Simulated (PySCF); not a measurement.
## CH3AlCl (SMILES [CH3][Al][Cl], multiplicity 2): properties at several levels of theory

```tsv
quantity	value	level	conditions
dipole moment	2.02 D	PBE/def2-TZVPD, PySCF	[1]
dipole moment	2.10 D	PBE0/def2-TZVPD, PySCF	[1]
dipole moment	1.96 D	r2SCAN/def2-TZVPD, PySCF	[2]
mean static polarisability	67.9 bohr³	PBE/def2-TZVPD, PySCF	[1]
mean static polarisability	64.8 bohr³	PBE0/def2-TZVPD, PySCF	[1]
mean static polarisability	64.9 bohr³	r2SCAN/def2-TZVPD, PySCF	[2]
```

[1] gas phase, geometry B3LYP-D3(BJ)/def2-TZVP. [2] gas phase, geometry ωB97X-D3(BJ)/def2-TZVP.

Levels differ between rows, so values are not all on one footing.
